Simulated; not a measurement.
MgO:
```
CELL_PARAMETERS angstrom
      5.57528     0.00000     0.00000
      0.00000     5.57528     0.00000
      0.00000     0.00000     5.57528
ATOMIC_POSITIONS crystal
  Mg 0.25000 0.00000 0.50000
  Mg 0.75000 0.00000 0.50000
  Mg 0.50000 0.75000 0.00000
  Mg 0.50000 0.25000 0.00000
  Mg 0.00000 0.50000 0.75000
  Mg 0.00000 0.50000 0.25000
  O  0.25000 0.50000 0.00000
  O  0.75000 0.50000 0.00000
  O  0.00000 0.75000 0.50000
  O  0.00000 0.25000 0.50000
  O  0.50000 0.00000 0.75000
  O  0.50000 0.00000 0.25000
```

Relaxed with r²SCAN.

**Question.** Give charges and volumes of the independent atoms from Bader basins, with the unnamed program at the r²SCAN level (PAW).

**Answer.** 

```
atom  Bader charge (e)  Bader volume (Å³)
----  ----------------  -----------------
Mg1              +1.73                5.3
O7               -1.73               22.6
```

Space group Pm-3n. The workflow started from a Materials Project entry (that database holds measured and hypothetical structures alike); the Crystallography Open Database copy checked does not list it. It is not the phase usual at ambient conditions (space group No. 225). The r²SCAN relaxation kept the symmetry of its start; of distortions, only those at the zone centre were tested.

Potentials: the later of the program's two PAW sets.
